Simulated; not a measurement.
SnH:
```
CELL_PARAMETERS angstrom
      4.64775     0.00000     0.00000
     -2.32387     4.02507     0.00000
      0.00000     0.00000    35.00000
ATOMIC_POSITIONS crystal
  Sn 0.33333 0.66667 0.48815
  Sn 0.66667 0.33333 0.51185
  H  0.33333 0.66667 0.43897
  H  0.66667 0.33333 0.56103
```
The layer is periodic in x and y and isolated along z.

Relaxed with r²SCAN+D4. Special points in fractions of this cell's reciprocal vectors: Γ (0.000, 0.000, 0.000); M (0.500, 0.000, 0.000); K (0.333, 0.333, 0.000).

**Question.** List the band energies nearest the valence-band maximum at these points for the unnamed program at the r²SCAN+D4 with spin–orbit coupling level (PAW).

**Answer.** In eV from the valence-band maximum; about four levels below and three above (degenerate sets whole), none deeper than 8.9 eV; points with the same levels are listed once.

| k | below | above |
|---|---|---|
| Γ | -0.42 -0.42 0.00 0.00 | 0.64 0.64 3.34 3.34 |
| M | -2.88 -2.88 -1.53 -1.53 | 1.67 1.67 3.63 3.63 |
| K | -3.08 -3.08 -2.81 -2.81 | 4.07 4.07 4.11 4.11 |

Space group P-3m1 (capped honeycomb (chair)-type). The layer was typed in or built on a layer type; whether it exists free-standing was not checked. The cell was relaxed with r²SCAN+D4 under the symmetry of its start; whether a distortion lowers the energy is not shown.

Potentials: the later of the program's two PAW sets.
